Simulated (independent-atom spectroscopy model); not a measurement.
# RbTi₃AlO₈: electron backscattering and penetration

Material: RbTi₃AlO₈, density 4.154 g/cm³ (from a DFT-relaxed cell). Simulated by single-scattering Monte Carlo in a thick homogeneous target (6000 tracks per energy, so values carry statistical noise): Dirac partial-wave elastic cross sections of free atoms and continuous slowing down by the Joy-Luo formula, without straggling or secondary electrons. Tracks are followed down to 3 % of the beam energy or 100 eV, whichever is larger.

Beam tilt 0° from the normal.

```
beam (keV)  backscatter coefficient  mean exit energy / beam energy  depth holding 99 % of tracks (nm)  median deposition depth (nm)  radius holding 90 % of exits (nm)
         5                     0.21                            0.64                                210                            74                                120
        25                     0.20                            0.63                               3200                          1100                               1900
        30                     0.20                            0.64                               4300                          1500                               2500
```

Run: 2.1 s of CPU time on 1 thread of Intel(R) Xeon(R) Processor @ 2.60GHz (shared host), peak memory 0.87 GiB.
